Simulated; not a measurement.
AlCuP₂Se₆:
```cif
data_Al3Cu3P6Se18
_chemical_formula_sum 'Al3 Cu3 P6 Se18'
_space_group_name_H-M_alt 'R3 :H'
_space_group_IT_number 146
_space_group_name_Hall 'R 3'
_cell_length_a 6.22516
_cell_length_b 6.22516
_cell_length_c 19.97673
_cell_angle_alpha 90.000
_cell_angle_beta 90.000
_cell_angle_gamma 120.000
loop_
_atom_site_label
_atom_site_type_symbol
_atom_site_symmetry_multiplicity
_atom_site_Wyckoff_symbol
_atom_site_fract_x
_atom_site_fract_y
_atom_site_fract_z
_atom_site_occupancy
Al1 Al 3 a 0.00000 0.00000 0.16720 1
Cu1 Cu 3 a 0.00000 0.00000 0.83249 1
P1 P 3 a 0.00000 0.00000 0.55500 1
P2 P 3 a 0.00000 0.00000 0.44456 1
Se1 Se 9 b 0.32134 0.00314 0.24881 1
Se2 Se 9 b 0.31946 0.31634 0.08477 1
```
(The calculation used a cell of 10 atoms; values per cell refer to that cell.)

Relaxed at zero pressure with r²SCAN+D4 in a plane-wave PAW code.

**Question.** The volume is lowered by 9 % and shape and atoms relax at that volume. What pressure results, and how do the axes share the change?

**Answer.** 3.6 GPa; a -1.6 %, b -1.6 %, c -6.1 %; the energy rises by 19 meV/atom.

**Question.** The gap sampled on the k-mesh is 1.25 eV before. And after?

**Answer.** 1.30 eV.

**Question.** Give the new structure.

**Answer.** 
Space group R3, hexagonal axes (No. 146); a = 6.1283 Å, b = 6.1283 Å, c = 18.7582 Å, α = 90.00°, β = 90.00°, γ = 120.00°

```
atom  site  symmetry       x       y       z
----  ----  --------  ------  ------  ------
Al      3a        3.  0.0000  0.0000  0.1676
Cu      3a        3.  0.0000  0.0000  0.8322
P       3a        3.  0.0000  0.0000  0.5579
P       3a        3.  0.0000  0.0000  0.4411
Se      9b         1  0.3246  0.0078  0.2535
Se      9b         1  0.3211  0.3132  0.0802
```

The phase is kept; no other phase was compared at this pressure.

The first step of the workflow began from a Materials Project structure, measured or hypothetical; the Crystallography Open Database copy checked does not list it. With Al and Cu taken as one species the cell has the higher symmetry R-3, so it may be an ordered model of a mixed-site phase. Its standing as an ambient phase is unchecked. The r²SCAN+D4 relaxation kept the symmetry of its start; its stability against distortions is not shown here. No spin polarisation was allowed. Scalar-relativistic: spin–orbit coupling is off unless named, which matters more the heavier the elements.

Potentials: the later of the program's two PAW sets.
